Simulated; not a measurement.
Each is relaxed and computed with r²SCAN in a plane-wave PAW code. Which is the only metal?
A) Si3N4, Fd-3m (Si on 16c, Si on 8b, N on 32e)
B) SrSi2Pd2, I4/mmm (Sr on 2a, Si on 4e, Pd on 4d)
C) SiO2, P6_422 (Si on 3c, O on 6j)
D) Rb2NaPdF6, I4/mmm (Pearson symbol tI20)

B, SrSi2Pd2, I4/mmm (Sr on 2a, Si on 4e, Pd on 4d). SrSi2Pd2: metal; SiO2: gap 6.29 eV (indirect); Rb2NaPdF6: gap 0.92 eV (indirect); Si3N4: gap 4.03 eV. Spin orders computed, not proven ground states: Rb2NaPdF6, I4/mmm (Pearson symbol tI20) ferromagnetic. Not the usual ambient phase: Si3N4, Fd-3m (the high-pressure spinel); SiO2, P6_422 (Si on 3c, O on 6j). Standing as an ambient phase not checked: SrSi2Pd2, I4/mmm (Sr on 2a, Si on 4e, Pd on 4d); Rb2NaPdF6, I4/mmm (Pearson symbol tI20). All cells were relaxed under the symmetry of their starts (and spin orders); stability against distortions was not tested throughout. Rows with no word on spin ran without spin polarisation. Spin–orbit coupling is left out wherever it is not named.

Potentials: the later of the program's two PAW sets.
